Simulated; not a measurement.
AlRh (CsCl type), relaxed with PBEsol (plane waves, PAW): a = b = c = 2.9717 Å, α = β = γ = 90.00°.

* **ΔH_f (eV/atom)**: -1.09
* **B₀ by P(V) fit (GPa)**: 212
* **K_Hill (GPa)**: 212
* **G_Hill (GPa)**: 104
* **Θ_D (K)**: 502

The same phase is relaxed and computed with r²SCAN in the same code. What are the cell and these values now?

a = b = c = 2.977 Å, α = β = γ = 90.00°.

ΔH_f (eV/atom): -1.17
B₀ by P(V) fit (GPa): 214
K_Hill (GPa): 214
G_Hill (GPa): 111
Θ_D (K): 517

Built on a structure type that need not be the filed one of that space group: AlRh, CsCl type. Standing as an ambient phase not checked: AlRh, CsCl type. All cells were relaxed under the symmetry of their starts (and spin orders); stability against distortions was not tested throughout. Rows with no word on spin ran without spin polarisation. Scalar-relativistic: spin–orbit coupling is off unless named, which matters more the heavier the elements.

Potentials: the later of the program's two PAW sets.

The program is a plane-wave DFT code.

Formation energies count from the lowest solids of the elements computed at the same level, not from gases.
